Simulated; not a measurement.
### Question
Each is relaxed and computed with an electronic-structure code at the LDA level (PAW). Which alone has a direct gap?
A. SbSI, Pnma (Sb on 4c, S on 4c, I on 4c)
B. AlP, zinc blende
C. CuI, zinc blende
D. ZrTlCuS3, Cmcm (Pearson symbol oS24)

### Answer
C, CuI, zinc blende. CuI: gap 1.22 eV (direct); SbSI: gap 1.41 eV (indirect); ZrTlCuS3: gap 0.51 eV (indirect); AlP: gap 1.42 eV (indirect). Standing as an ambient phase not checked: SbSI, Pnma (Sb on 4c, S on 4c, I on 4c); ZrTlCuS3, Cmcm (Pearson symbol oS24). Weakly bound layers, chains or molecules computed without a dispersion correction, so cells and soft constants are ill determined: SbSI, Pnma (Sb on 4c, S on 4c, I on 4c). All cells were relaxed under the symmetry of their starts (and spin orders); stability against distortions was not tested throughout. Rows with no word on spin ran without spin polarisation. Spin–orbit coupling is left out wherever it is not named.

Potentials: the later of the program's two PAW sets.
